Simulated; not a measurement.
BP:
```
BP
1.0
    5.53237     0.00000     0.00000
    0.00000     5.53237     0.00000
    0.00000     0.00000     3.18736
B P
4 4
Cartesian
  0.98703   0.98703   0.00000
  4.54534   4.54534   0.00000
  1.77915   3.75322   1.59368
  3.75322   1.77915   1.59368
  4.53259   0.99978   0.00000
  0.99978   4.53259   0.00000
  3.76596   3.76596   1.59368
  1.76641   1.76641   1.59368
```

Relaxed with PBEsol.

**Question.** Give the optical modes at the zone centre with their infrared activity from DFPT, the unnamed program at the PBEsol level (PAW).

**Answer.** Transverse frequencies, without the LO–TO term; a row sums one degenerate level.

| ω (cm⁻¹) | degeneracy | IR ((D/Å)²/amu) | activity | symmetry |
|---|---|---|---|---|
| 86 | 1 | 0.00 | IR-inactive | B1g |
| 189 | 2 | 0.00 | IR-inactive | Eg |
| 300 | 1 | 0.00 | IR-inactive | B1u |
| 334 | 1 | 0.00 | IR-inactive | A1g |
| 419 | 1 | 0.00 | IR-inactive | A2g |
| 451 | 2 | 0.01 | IR-inactive | Eu |
| 506 | 1 | 0.00 | IR-inactive | B2g |
| 650 | 2 | 2.71 | IR | Eu |
| 654 | 1 | 0.00 | IR-inactive | B1g |
| 665 | 1 | 0.00 | IR-inactive | A2g |
| 748 | 1 | 0.00 | IR-inactive | B1u |
| 786 | 2 | 3.46 | IR | Eu |
| 790 | 1 | 0.00 | IR-inactive | B2g |
| 794 | 2 | 0.00 | IR-inactive | Eg |
| 852 | 1 | 3.97 | IR | A2u |
| 860 | 1 | 0.00 | IR-inactive | A1g |

**Question.** How high does the top mode go among those that the LO–TO term moves?

**Answer.** 789 cm⁻¹ for q along x, 789 cm⁻¹ for q along y, 858 cm⁻¹ for q along z.

Space group P4_2/mnm. The start of the workflow was typed in or built on a structure type; neither database checked (COD, Materials Project) lists it. It is not the phase usual at ambient conditions (space group No. 216). The cell was relaxed with PBEsol under the symmetry of its start; phonons on a q-mesh show no instability.

Potentials: the earlier of the program's two PAW sets. The files were generated under PBE; for other functionals the program regenerates the frozen cores, and for LDA and PBEsol the local potential too.
